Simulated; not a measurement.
Al₂CdS₄ in space group I-4 (No. 82; Al on 2b, Al on 2d, Cd on 2a, S on 8g) at seven volumes, DFT-PBE with PAW potentials, shape and atoms relaxed at each. One row is withheld.

```json
[
 {"V (Å³/atom)": "21.198", "P (GPa)": "4.33", "gap on the k-mesh (eV)": "3.07"},
 {"V (Å³/atom)": "21.897", "P (GPa)": "2.66", "gap on the k-mesh (eV)": "2.97"},
 {"V (Å³/atom)": "22.596", "P (GPa)": "1.23", "gap on the k-mesh (eV)": "2.85"},
 {"V (Å³/atom)": "23.295", "P (GPa)": "0.00", "gap on the k-mesh (eV)": "2.72"},
 {"V (Å³/atom)": "23.993", "P (GPa)": "?", "gap on the k-mesh (eV)": "?"},
 {"V (Å³/atom)": "24.692", "P (GPa)": "-2.04", "gap on the k-mesh (eV)": "2.44"},
 {"V (Å³/atom)": "25.391", "P (GPa)": "-2.90", "gap on the k-mesh (eV)": "2.29"}
]
```

Question: Fit the shown pressures and predict the withheld one.

Answer: P = (3/2)B₀(x^(7/2) − x^(5/2))[1 + (3/4)(B′ − 4)(x − 1)] with x = (V₀/V)^(2/3). Least squares on the six rows gives V₀ = 23.288 Å³/atom, B₀ = 38.9 GPa, B′ = 3.54. At V = 23.993, x = 0.9803 and P = -1.10 GPa. The run itself gave -1.08 GPa.

Question: Do the same for the gap.

Answer: A parabola in y = ln(V/V₀) gives E_g = 2.72 + (-4.4)y + (-7)y² eV; at y = 0.0298 that is 2.59 eV. The run gave 2.58 eV.

The cell is a constructed one: a structure type filled with these elements; the Crystallography Open Database files this formula in space group No. 82, but the cells were not matched. Whether it is the stable phase at ambient conditions was not checked. The cell was relaxed with PBE under the symmetry of its start; whether a distortion lowers the energy is not shown. Scalar-relativistic: spin–orbit coupling is off unless named, which matters more the heavier the elements.

Potentials: the later of the program's two PAW sets.
